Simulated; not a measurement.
Given:

Y2N:
```yaml
crystal:
  lattice:
    - [3.49419, 0.00000, 0.00000]
    - [0.00000, 3.49419, 0.00000]
    - [0.00000, 0.00000, 4.77688]
  atoms:
    - { symbol: Y, position: [0.00000, 0.00000, 0.00000] }
    - { symbol: Y, position: [0.50000, 0.50000, 0.50000] }
    - { symbol: N, position: [0.50000, 0.50000, 0.00000] }
```

This is the PBE+D3(BJ)-relaxed structure.

Task: All from PBE+D3(BJ) (plane waves, PAW), unless another level is named. Estimate the electronic character.

Result: metallic (no gap).

Task: And the formation energy from the elements (no fitted shifts)?

Result: -1068 meV/atom.

Task: What about the density of states at the Fermi level?

Result: 1.0 states/eV per atom (mean over ±0.08 eV).

Task: And the gap with spin–orbit coupling?

Result: none (metallic).

Space group P4/mmm. A made-up cell: these elements were put on the sites of a structure type; neither database checked (COD, Materials Project) lists it. Whether it is the stable phase at ambient conditions was not checked. The PBE+D3(BJ) relaxation kept the symmetry of its start; its stability against distortions is not shown here. No spin polarisation was allowed. With an odd number of electrons in the cell and no spin polarisation, the count alone makes it a metal. The references are the lowest solids computed at this level, not always the standard phases (solids in place of the gases). Scalar-relativistic: spin–orbit coupling is off unless named, which matters more the heavier the elements.

Potentials: the earlier of the program's two PAW sets.
